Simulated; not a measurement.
# How far is this HfB4C from the hull?

Theory: DFT PBE, scalar-relativistic, plane waves, PAW. All cells share a 420 eV cutoff and Γ-centred k meshes spaced at most about 0.3 Å⁻¹ (about 0.25 or finer for metals, 2π included). No spin polarisation.

Energies over the elements count from the elements' standard structures at the same level, with no fitted energy shifts.

All energies are static (0 K, no zero-point motion). Spin–orbit coupling, which can matter for Hf, is left out. The reference form of C is held partly by dispersion forces, which this level lacks.

The competitors are the elements and 8 reference phases of this chemical system (from databases or known types: B13C2, B4C, B6C, HfB, HfB12, HfB2, HfB3, HfC), relaxed at the same level; other known phases may be missing.

The candidate was reached from: B4OsW type (P-6m2).

```cif
data_structure
_symmetry_space_group_name_H-M 'P-6m2'
_symmetry_Int_Tables_number 187
_cell_length_a 3.0387
_cell_length_b 3.0387
_cell_length_c 6.6944
_cell_angle_alpha 90.000
_cell_angle_beta 90.000
_cell_angle_gamma 120.000
_cell_volume 53.53
loop_
_atom_site_label
_atom_site_type_symbol
_atom_site_symmetry_multiplicity
_atom_site_Wyckoff_symbol
_atom_site_fract_x
_atom_site_fract_y
_atom_site_fract_z
_atom_site_occupancy
Hf1 Hf 1 a 0.00000 0.00000 0.00000 1
B1 B 2 g 0.00000 0.00000 0.65396 1
B2 B 2 i 0.66667 0.33333 0.73062 1
C1 C 1 f 0.66667 0.33333 0.50000 1
```

The lowest competing mixture at this composition:

| phase | space group | source | share of atoms | ΔE_f (eV/atom) |
| --- | --- | --- | --- | --- |
| C | - | element | 0.0833 | -0.0002 |
| B4C | Cm (No. 8) | Materials Project | 0.4167 | -0.100 |
| HfB2 | P6/mmm (No. 191) | COD | 0.5000 | -1.008 |

The lowest database cell of C (-0.0002) lies slightly below the reference, hence the non-zero entry.

Question: What are the hull's energy here, the candidate's formation energy and its margin?

Answer: The hull lies at -0.546 eV/atom, the weighted sum of the last column. The candidate has 0.325 eV/atom, which is 0.87 eV/atom above it. The candidate matches no cell in the subsets of the Crystallography Open Database and the Materials Project at hand. A phase this far over the hull is unlikely to be made. It holds B–B nets (shortest 1.83 Å).
